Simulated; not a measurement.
**Fields on a plane of VO2 (space group I4/mmm)**

```xyz
12
Lattice="-4.1697 4.1697 1.8829 4.1697 -4.1697 1.8829 4.1697 4.1697 -1.8829" Properties=species:S:1:pos:R:3 pbc="T T T"
V      0.0000     5.8668     0.0000
V      0.0000     2.4725     0.0000
V      2.4725     0.0000     0.0000
V      5.8668     0.0000     0.0000
O      0.0000     2.8883     1.8829
O      4.1697     1.2813     0.0000
O      1.2813     4.1697     0.0000
O      2.8883     0.0000     1.8829
O      2.8564    -2.8564     1.8829
O     -2.8564     2.8564     1.8829
O      2.8564     2.8564     1.8829
O      1.3133     1.3133     0.0000
```

The slice is a (100) plane (indices of the conventional cell) through the point (0.000, 0.296, 0.296) (fractional), spanned by u = [110] and v = [101] in vectors of this cell: u (3.77 Å) and v (8.34 Å, at 90° to u). It covers one period; positions are fractions (u, v).

Atoms on it: V at (0.00, 0.00). Other atoms lie within 1 Å of the plane.

Level of theory: PBEsol (plane waves to 420 eV, PAW, scalar-relativistic). k mesh 11×11×11. Near the nuclei the fields are pseudised (PAW); where an atom keeps semicore shells as valence, they peak there. Relaxed VO2 ends ferromagnetic. This structure of VO2 comes from the Materials Project and wasn't matched to a measured cell, so whether it has been observed is unchecked; the measured ambient cells at hand have space group No. 14. VO2 is run spin-polarised and with no Hubbard U. VO2 was relaxed with its symmetry unable to fall. Other magnetic orders were not checked, so this need not be the ground state.

```
|@%.#@@#.%|
|::.-**-.:|
|:.      .|
|:.  ..  .|
|   =%%=  |
|  :@@@@: |
|  =@@@@= |
|  :#@@#: |
|:..::::..|
|=: .--. :|
|:..::::..|
|  :#@@#: |
|  =@@@@= |
|  :@@@@: |
|   =%%=  |
|:.  ..  .|
|:.      .|
|::.-**-.:|
|@%.#@@#.%|
|x%.@@@@.%|
```
Scale: ten equal steps from 0.01 (start of ' ') to 0.82 (end of '@'), in the order ' .:-=+*#%@'. Values: ELF of the up spins. The map has 9 points along u (one character each, u = 0 at the left) and 20 along v (v = 0 in the bottom row). Points within 0.4 Å of a nucleus are blanked (x), as the pseudised field means little there.

```
|xxxx  ::xxxx::  xx|
|    ..********..  |
|::==**##%%%%##**==|
|%%%%%%%%%%%%%%%%%%|
|@@@@@@%%****%%@@@@|
|@@@@@@++xxxx++@@@@|
|@@@@%%  xxxx  %%@@|
|@@@@##::xxxx::##@@|
|@@%%++        ++%%|
|@@%%==        ==%%|
|@@%%++        ++%%|
|@@@@##::xxxx::##@@|
|@@@@%%  xxxx  %%@@|
|@@@@@@++xxxx++@@@@|
|@@@@@@%%****%%@@@@|
|%%%%%%%%%%%%%%%%%%|
|::==**##%%%%##**==|
|    ..********..  |
|xxxx  ::xxxx::  xx|
|xxxx    xxxx    xx|
```
Scale: ten equal steps from 1.00 (start of ' ') to 9.82 (end of '@'), in the order ' .:-=+*#%@'. Values: electrostatic potential energy of an electron, from the cell's mean, in eV. The map has 9 points along u (two characters each, u = 0 at the left) and 20 along v (v = 0 in the bottom row). Points within 0.7 Å of a nucleus are blanked (x), as the pseudised field means little there. Values under 1 eV are set to 1. The zero, the cell's mean, hangs on the PAW cores.
